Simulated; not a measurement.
Task: Each is relaxed and computed with PBEsol in a plane-wave PAW code. Which is the only metal?
A) MgO, CsCl type
B) AlP, P6_222 (Al on 3d, P on 3c)
C) CoP, CsCl type
D) NaCl, CsCl type

Result: C, CoP, CsCl type. CoP: metal; NaCl: gap 4.00 eV (indirect); AlP: gap 0.84 eV (indirect); MgO: gap 2.47 eV (indirect). Constructed cells (a structure type filled with these elements, in neither database checked): CoP, CsCl type. Typed or built starts, not in the databases checked: AlP, P6_222 (Al on 3d, P on 3c). Not the usual ambient phase: NaCl, CsCl type; AlP, P6_222 (Al on 3d, P on 3c); MgO, CsCl type. Began spin-polarised and lost the moments: CoP, CsCl type. Unstable at this level: NaCl, CsCl type; MgO, CsCl type. All cells were relaxed under the symmetry of their starts (and spin orders); stability against distortions was not tested throughout.

Potentials: the earlier of the program's two PAW sets. The files were generated under PBE; for other functionals the program regenerates the frozen cores, and for LDA and PBEsol the local potential too.
